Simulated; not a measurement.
Input:

Input:
```yaml
crystal:
  lattice:
    - [2.0690014894, 1.1945385668, 9.847]
    - [-2.0690014894, 1.1945385668, 9.847]
    - [0.0, -2.3890771337, 9.847]
  atoms:
    - { symbol: Se, position: [0.0, 0.0, 0.0] }
    - { symbol: Bi, position: [0.601435, 0.601435, 0.601435] }
    - { symbol: Bi, position: [0.398565, 0.398565, 0.398565] }
    - { symbol: Se, position: [0.215429, 0.215429, 0.215429] }
    - { symbol: Se, position: [0.784571, 0.784571, 0.784571] }
    - { symbol: H, position: [0.165668, 0.165668, 0.165668] }
kpoints:
  mp_grid: { grid: [7, 7, 7] }
basis: { xc_grid: 2 }
hamiltonian:
  xc: lda
  pseudopotentials: { kind: paw }
scf:
  occupations: { method: gaussian, width: 0.05 }
relax:
  f_tol: 0.02
  max_steps: 150
  cell: {}
output: { eigenvalues: true }
```

Output (shortened):

```
basis.fft_grid_basis auto: the FFT boxes are laid along the combinations [[1, 0, -1], [0, 1, -1], [0, 0, 1]] of the cell's own vectors, 4.138, 4.138 and 10.133 …
Pseudopotential: Se, paw, valence charge 16
Pseudopotential: Bi, paw, valence charge 15
Pseudopotential: H, paw, valence charge 1
Functional definition: SPW92
Crystal: 6 atoms, lattice volume = 146.021 Å³
Basis set: ecut = 420 eV, 2811 PW (Γ), FFT grids on a1−a3, a2−a3, a3, exchange–correlation on 60×60×144 points (8 copies of the dense FFT grid, shifted against one another)
Bands: 48, of which v1, the nominal top of the filled ones, is band 40 counted from 1 (39 counted from 0)
Symmetry: 6 space group operations
Space group: R3m (ITA 160), of the structure as read, at distance tolerance 5.3e-5 Å
k-points: 44 of 343 (time reversal used)
SCF 1 converged in 8 iterations: F = -40337.660880 eV  dr2 = 4.28e-8
relax step   1: F+E_penalty+E_count = -40337.66087984 eV  Δ(F+E_penalty+E_count) = +0.000e0 eV  max|allowed force component| = 1.292e0 eV/Å  Δτ_max = 0.0000 Å  P = +1.352 GPa  Ω = 146.021 Å³  (8 SCF iters, dr2 threshold 1.00e-7 eV, accepted)
Crystal: 6 atoms, lattice volume = 148.068 Å³
Basis set: ecut = 420 eV, 2847 PW (Γ), FFT grids on a1−a3, a2−a3, a3, exchange–correlation on 60×60×144 points (8 copies of the dense FFT grid, shifted against one another)
SCF 2 converged in 9 iterations: F = -40337.748079 eV  dr2 = 2.16e-7
relax step   2: F+E_penalty+E_count = -40337.74807863 eV  Δ(F+E_penalty+E_count) = -8.720e-2 eV  max|allowed force component| = 8.691e-1 eV/Å  Δτ_max = 0.1964 Å  P = -0.483 GPa  Ω = 148.068 Å³  energy of the carried Pulay correction = -5.081e-4 eV  (9 SCF …
Crystal: 6 atoms, lattice volume = 147.046 Å³
Basis set: ecut = 420 eV, 2829 PW (Γ), FFT grids on a1−a3, a2−a3, a3, exchange–correlation on 60×60×144 points (8 copies of the dense FFT grid, shifted against one another)
SCF 3 converged in 7 iterations: F = -40337.789838 eV  dr2 = 2.10e-7
relax step   3: F+E_penalty+E_count = -40337.78983837 eV  Δ(F+E_penalty+E_count) = -4.176e-2 eV  max|allowed force component| = 3.177e-1 eV/Å  Δτ_max = 0.0645 Å  P = -0.026 GPa  Ω = 147.046 Å³  energy of the carried Pulay correction = -2.553e-4 eV  (7 SCF …
Crystal: 6 atoms, lattice volume = 146.792 Å³
SCF 4 converged in 6 iterations: F = -40337.793150 eV  dr2 = 1.24e-7
relax step   4: F+E_penalty+E_count = -40337.79315012 eV  Δ(F+E_penalty+E_count) = -3.312e-3 eV  max|allowed force component| = 6.643e-2 eV/Å  Δτ_max = 0.0132 Å  P = +0.027 GPa  Ω = 146.792 Å³  energy of the carried Pulay correction = -1.922e-4 eV  (6 SCF …
Crystal: 6 atoms, lattice volume = 146.422 Å³
Basis set: ecut = 420 eV, 2817 PW (Γ), FFT grids on a1−a3, a2−a3, a3, exchange–correlation on 60×60×144 points (8 copies of the dense FFT grid, shifted against one another)
SCF 5 converged in 6 iterations: F = -40337.793606 eV  dr2 = 1.18e-7
relax step   5: F+E_penalty+E_count = -40337.79360593 eV  Δ(F+E_penalty+E_count) = -4.558e-4 eV  max|allowed force component| = 1.817e-2 eV/Å  Δτ_max = 0.0131 Å  P = +0.002 GPa  Ω = 146.422 Å³  energy of the carried Pulay correction = -9.992e-5 eV  (6 SCF …
Crystal: 6 atoms, lattice volume = 146.152 Å³
SCF 6 converged in 7 iterations: F = -40337.794050 eV  dr2 = 5.88e-9
relax step   6: F+E_penalty+E_count = -40337.79405017 eV  Δ(F+E_penalty+E_count) = -4.442e-4 eV  max|allowed force component| = 2.804e-2 eV/Å  Δτ_max = 0.0070 Å  P = -0.025 GPa  Ω = 146.152 Å³  energy of the carried Pulay correction = -3.258e-5 eV  (7 SCF …
Crystal: 6 atoms, lattice volume = 145.809 Å³
SCF 7 converged in 6 iterations: F = -40337.794744 eV  dr2 = 3.85e-8
relax step   7: F+E_penalty+E_count = -40337.79474430 eV  Δ(F+E_penalty+E_count) = -6.941e-4 eV  max|allowed force component| = 3.413e-2 eV/Å  Δτ_max = 0.0082 Å  P = -0.027 GPa  Ω = 145.809 Å³  energy of the carried Pulay correction = +5.312e-5 eV  (6 SCF …
Crystal: 6 atoms, lattice volume = 145.530 Å³
Basis set: ecut = 420 eV, 2799 PW (Γ), FFT grids on a1−a3, a2−a3, a3, exchange–correlation on 60×60×144 points (8 copies of the dense FFT grid, shifted against one another)
SCF 8 converged in 6 iterations: F = -40337.795487 eV  dr2 = 1.61e-8
relax step   8: F+E_penalty+E_count = -40337.79548672 eV  Δ(F+E_penalty+E_count) = -7.424e-4 eV  max|allowed force component| = 3.749e-2 eV/Å  Δτ_max = 0.0057 Å  P = -0.030 GPa  Ω = 145.530 Å³  energy of the carried Pulay correction = +1.230e-4 eV  (6 SCF …
Crystal: 6 atoms, lattice volume = 144.528 Å³
SCF 9 converged in 8 iterations: F = -40337.797856 eV  dr2 = 8.33e-8
relax step   9: F+E_penalty+E_count = -40337.79785574 eV  Δ(F+E_penalty+E_count) = -2.369e-3 eV  max|allowed force component| = 2.858e-2 eV/Å  Δτ_max = 0.0186 Å  P = -0.048 GPa  Ω = 144.528 Å³  energy of the carried Pulay correction = +3.751e-4 eV  (8 SCF …
Crystal: 6 atoms, lattice volume = 140.019 Å³
Basis set: ecut = 420 eV, 2759 PW (Γ), FFT grids on a1−a3, a2−a3, a3, exchange–correlation on 60×60×144 points (8 copies of the dense FFT grid, shifted against one another)
SCF 10 converged in 9 iterations: F = -40337.754066 eV  dr2 = 9.09e-9
relax step  10: F+E_penalty+E_count = -40337.75406568 eV  Δ(F+E_penalty+E_count) = +4.379e-2 eV  max|allowed force component| = 2.605e-1 eV/Å  Δτ_max = 0.0688 Å  P = -0.005 GPa  Ω = 140.019 Å³  energy of the carried Pulay correction = +1.532e-3 eV  (9 SCF …
Crystal: 6 atoms, lattice volume = 144.250 Å³
Basis set: ecut = 420 eV, 2805 PW (Γ), FFT grids on a1−a3, a2−a3, a3, exchange–correlation on 60×60×144 points (8 copies of the dense FFT grid, shifted against one another)
SCF 11 converged in 13 iterations: F = -40337.798883 eV  dr2 = 8.25e-12
relax step  11: F+E_penalty+E_count = -40337.79888315 eV  Δ(F+E_penalty+E_count) = -1.027e-3 eV  max|allowed force component| = 2.974e-2 eV/Å  Δτ_max = 0.0064 Å  P = +0.011 GPa  Ω = 144.250 Å³  energy of the carried Pulay correction = +4.454e-4 eV  (13 SCF iters, accepted)
Crystal: 6 atoms, lattice volume = 142.401 Å³
Basis set: ecut = 420 eV, 2783 PW (Γ), FFT grids on a1−a3, a2−a3, a3, exchange–correlation on 60×60×144 points (8 copies of the dense FFT grid, shifted against one another)
SCF 12 converged in 7 iterations: F = -40337.797527 eV  dr2 = 7.27e-8
relax step  12: F+E_penalty+E_count = -40337.79752650 eV  Δ(F+E_penalty+E_count) = +1.357e-3 eV  max|allowed force component| = 1.252e-1 eV/Å  Δτ_max = 0.0248 Å  P = +0.124 GPa  Ω = 142.401 Å³  energy of the carried Pulay correction = +9.163e-4 eV  (7 SCF …
Crystal: 6 atoms, lattice volume = 143.717 Å³
SCF 13 converged in 11 iterations: F = -40337.801671 eV  dr2 = 2.44e-11
relax step  13: F+E_penalty+E_count = -40337.80167121 eV  Δ(F+E_penalty+E_count) = -2.788e-3 eV  max|allowed force component| = 5.114e-2 eV/Å  Δτ_max = 0.0123 Å  P = -0.112 GPa  Ω = 143.717 Å³  energy of the carried Pulay correction = +5.806e-4 eV  (11 SCF iters, accepted)
Crystal: 6 atoms, lattice volume = 142.390 Å³
SCF 14 converged in 7 iterations: F = -40337.798342 eV  dr2 = 6.52e-8
relax step  14: F+E_penalty+E_count = -40337.79834226 eV  Δ(F+E_penalty+E_count) = +3.329e-3 eV  max|allowed force component| = 1.450e-1 eV/Å  Δτ_max = 0.0184 Å  P = +0.159 GPa  Ω = 142.390 Å³  energy of the carried Pulay correction = +9.190e-4 eV  (7 SCF …
Crystal: 6 atoms, lattice volume = 143.146 Å³
Basis set: ecut = 420 eV, 2801 PW (Γ), FFT grids on a1−a3, a2−a3, a3, exchange–correlation on 60×60×144 points (8 copies of the dense FFT grid, shifted against one another)
SCF 15 converged in 10 iterations: F = -40337.802363 eV  dr2 = 4.79e-11
relax step  15: F+E_penalty+E_count = -40337.80236329 eV  Δ(F+E_penalty+E_count) = -6.921e-4 eV  max|allowed force component| = 1.029e-2 eV/Å  Δτ_max = 0.0089 Å  P = +0.029 GPa  Ω = 143.146 Å³  energy of the carried Pulay correction = +7.258e-4 eV  (10 SCF iters, accepted)
Crystal: 6 atoms, lattice volume = 143.146 Å³
Basis set: ecut = 420 eV, 2801 PW (Γ), FFT grids on a1−a3, a2−a3, a3, exchange–correlation on 54×54×144 points (8 copies of the dense FFT grid, shifted against one another)
SCF 16 converged in 6 iterations: F = -40337.801708 eV  dr2 = 4.47e-11
relax step  16: F+E_penalty+E_count = -40337.80170801 eV  Δ(F+E_penalty+E_count) = +6.553e-4 eV  max|allowed force component| = 1.036e-2 eV/Å  Δτ_max = 0.0000 Å  P = +0.025 GPa  Ω = 143.146 Å³  stress off target by 3.74e-2 GPa  SCF on the basis re-selected at …
SCF converged after 6 iterations
Free energy (F): -40337.801708 eV
Harris-Foulkes:  -40337.801708 eV  (|F-HF|=5.09e-11)
Internal energy: -40337.798324 eV  (E = F + TS)
E sigma→0 (E₀):  -40337.800016 eV
Entropy (-TS):   -0.003384 eV (-0.564 meV/atom)
Fermi energy:    9.479191 eV
--- Per-component energies (eV) ---
  E_band       = -1364.692201
  E_kinetic    = 975.113198
  E_local      = -10480.217982  (includes V_loc(G=0)·N_el)
  E_nonlocal   = -634.876547
  E_hartree    = 4655.684082
  E_xc         = -622.288047
  E_vxc        = -598.117574  (∫ρ·V_xc dr)
  E_paw        = -26186.146744  (= ΣΔE_a)
  E_vpaw       = 62.042760  (= ΣTr[D̂ρ^β])
  E_aug_tail   = -0.003921  (compensation charges beyond the density's cutoff)
  E_ewald      = -8051.704680
  E_core_change = 6.642317  (= ΣΔE_core)
  E_smearing   = -0.003384  (= −TS)
  E_closure    = 0.000000  (closes the sum)
  Σ components = -40337.801708   (vs F -40337.801708, Δ=0.00e0)
--- Forces (eV/Å), atoms counted from 1 ---
  atom   1  Se     0.00000000     0.00000000    -0.00156140
  atom   2  Bi     0.00000000     0.00000000    -0.00707385
  atom   3  Bi     0.00000000     0.00000000    -0.00076223
  atom   4  Se     0.00000000     0.00000000     0.00404724
  atom   5  Se     0.00000000     0.00000000     0.01035634
  atom   6  H      0.00000000     0.00000000    -0.00500477
  max |Σ_I F_I| component: 1.32e-6 eV/Å
--- Stress (GPa, compression-positive) ---
        0.018582       0.000000       0.000000
        0.000000       0.018582       0.000000
        0.000000       0.000000       0.037423
  P = ⅓ Tr σ = 0.0249 GPa (0.249 kbar)
--- Band table (eV; the first three rows and the last of 44) ---
  k-point 0: bands = ["-39.0446", "-38.9985", "-38.9985", "-38.8920", "-38.8920", "-38.8024", "-38.7924", "-38.7924", "-38.7572", "-38.7572", "-38.7553", "-38.7553", "-38.7505", "-38.7505", "-38.7469", "-14.1102", "-14.0950", "-14.0950", "-14.0742", …
  k-point 1: bands = ["-39.0446", "-38.9985", "-38.9985", "-38.8920", "-38.8920", "-38.8024", "-38.7924", "-38.7924", "-38.7572", "-38.7571", "-38.7553", "-38.7553", "-38.7505", "-38.7505", "-38.7469", "-14.1072", "-14.0998", "-14.0940", "-14.0750", …
  k-point 2: bands = ["-39.0445", "-38.9986", "-38.9985", "-38.8920", "-38.8919", "-38.8024", "-38.7924", "-38.7924", "-38.7571", "-38.7570", "-38.7553", "-38.7552", "-38.7505", "-38.7505", "-38.7468", "-14.1133", "-14.0999", "-14.0941", "-14.0771", …
  k-point 43: bands = ["-39.0446", "-38.9985", "-38.9985", "-38.8920", "-38.8920", "-38.8024", "-38.7924", "-38.7924", "-38.7572", "-38.7571", "-38.7553", "-38.7553", "-38.7505", "-38.7505", "-38.7469", "-14.1072", "-14.0998", "-14.0940", "-14.0750", …
--- Relaxed structure (15 steps of the walk, 12 accepted, 1 SCFs on fresh bases) ---
  F+E_penalty+E_count = -40337.80170801 eV   max|allowed force component| = 1.036e-2 eV/Å   (the final SCF, on the basis selected at the relaxed cell)
  cell:  # Å, volume = 143.1462 Å³
    - [2.0134723793755462, 1.1624788202210972, 10.192904245291432]
    - [-2.0134723793755462, 1.1624788202210972, 10.192904245291432]
    - [0.0, -2.324957640493949, 10.192904245285531]
  atoms:
    - { symbol: Se, position: [0.00112431729971871, 0.00112431729971871, 0.0011243172997187087] }
    - { symbol: Bi, position: [0.6048818637000247, 0.6048818637000247, 0.6048818637000246] }
    - { symbol: Bi, position: [0.3989723649165089, 0.3989723649165089, 0.39897236491650884] }
    - { symbol: Se, position: [0.21282538753076044, 0.21282538753076044, 0.2128253875307605] }
    - { symbol: Se, position: [0.7860677272392356, 0.7860677272392356, 0.7860677272392357] }
    - { symbol: H, position: [0.16179633931375245, 0.16179633931375245, 0.16179633931375245] }
```

Cost: very roughly 8 core-minutes on shared cores.

The start of the workflow was typed in or built on a structure type; neither database checked (COD, Materials Project) lists it. Whether it is the stable phase at ambient conditions was not checked. The LDA relaxation kept the symmetry of its start; its stability against distortions is not shown here. A crystal of weakly bound layers computed without a dispersion correction: the cell and the soft elastic constants depend strongly on that. Scalar-relativistic: spin–orbit coupling is off unless named, which matters more the heavier the elements.

Potentials: the later of the program's two PAW sets.

The program is a plane-wave DFT code.
